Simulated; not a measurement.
RuO$_{2}$:
```cif
data_O4Ru2
_chemical_formula_sum 'Ru2 O4'
_space_group_name_H-M_alt 'P42/mnm'
_space_group_IT_number 136
_space_group_name_Hall '-P 4n 2n'
_cell_length_a 4.46662
_cell_length_b 4.46662
_cell_length_c 3.09313
_cell_angle_alpha 90.000
_cell_angle_beta 90.000
_cell_angle_gamma 90.000
loop_
_atom_site_label
_atom_site_type_symbol
_atom_site_symmetry_multiplicity
_atom_site_Wyckoff_symbol
_atom_site_fract_x
_atom_site_fract_y
_atom_site_fract_z
_atom_site_occupancy
Ru1 Ru 2 a 0.00000 0.00000 0.00000 1
O1 O 4 f 0.30613 0.30613 0.00000 1
```

Relaxed with PBEsol.

Q: Which orbitals make up the states near the Fermi level at the PBEsol level (PAW)?

A: Within 0.5 eV of the Fermi level: Ru 4d 71 %, O 2p 27 %. Projections are on Löwdin-orthogonalised atomic valence shells; empty p or d shells of many metals are not among them.

Q: Tabulate the density of states.

A: States/eV per cell of 6 atoms, in 0.25 eV bins, energy from the Fermi level.

```tsv
E (eV)	total	O 2p	Ru 4d	O 2s
-7.85	1.88	1.19	0.61	0.02
-7.60	5.10	3.16	1.76	0.03
-7.35	5.35	3.36	1.83	0.02
-7.10	9.61	6.05	3.36	0.02
-6.85	6.27	3.89	2.23	0.03
-6.60	1.19	0.74	0.41	0.01
-6.35	1.74	1.20	0.44	0.03
-6.10	3.35	2.40	0.73	0.07
-5.85	3.38	2.42	0.77	0.07
-5.60	3.62	2.61	0.81	0.08
-5.35	3.25	2.37	0.71	0.06
-5.10	3.57	2.61	0.79	0.07
-4.85	5.43	4.12	1.06	0.09
-4.60	6.13	4.70	1.21	0.07
-4.35	5.55	4.19	1.19	0.05
-4.10	4.64	3.49	1.03	0.03
-3.85	4.05	3.15	0.80	0.02
-3.60	3.71	3.04	0.57	0.02
-3.35	4.07	3.41	0.56	0.02
-3.10	3.68	3.18	0.43	0.02
-2.85	3.71	3.39	0.26	0.02
-2.60	1.77	1.64	0.10	0.01
-2.35	0.79	0.74	0.04	0.00
-2.10	0.42	0.41	0.01	0.00
-1.85	0.07	0.07	0.00	0.00
-1.60	0.79	0.09	0.69	0.00
-1.35	3.55	0.47	3.03	0.01
-1.10	3.70	0.62	3.00	0.02
-0.85	4.84	0.91	3.80	0.04
-0.60	8.25	1.25	6.82	0.06
-0.35	7.32	1.58	5.57	0.03
-0.10	4.01	1.15	2.76	0.01
0.15	2.40	0.82	1.52	0.01
0.40	3.21	1.18	1.95	0.01
0.65	3.22	1.22	1.91	0.01
0.90	3.48	1.37	2.02	0.01
1.15	2.44	0.99	1.39	0.01
1.40	0.56	0.22	0.31	0.00
1.65	0.24	0.09	0.14	0.01
1.90	0.29	0.03	0.21	0.05
2.15	1.76	0.19	1.23	0.29
2.40	1.75	0.29	1.16	0.25
2.65	2.07	0.43	1.31	0.26
2.90	2.28	0.56	1.40	0.25
3.15	2.21	0.60	1.32	0.22
3.40	2.00	0.60	1.16	0.17
3.65	2.39	0.76	1.36	0.18
3.90	3.15	1.12	1.75	0.16
4.15	3.52	1.38	1.92	0.12
4.40	3.27	1.34	1.76	0.08
4.65	2.40	1.01	1.27	0.05
```

Space group P4_2/mnm (rutile). The PBEsol relaxation kept the symmetry of its start; of distortions, only those at the zone centre were tested. No spin polarisation was allowed. Scalar-relativistic: spin–orbit coupling is off unless named, which matters more the heavier the elements.

Potentials: the earlier of the program's two PAW sets. The files were generated under PBE; for other functionals the program regenerates the frozen cores, and for LDA and PBEsol the local potential too.
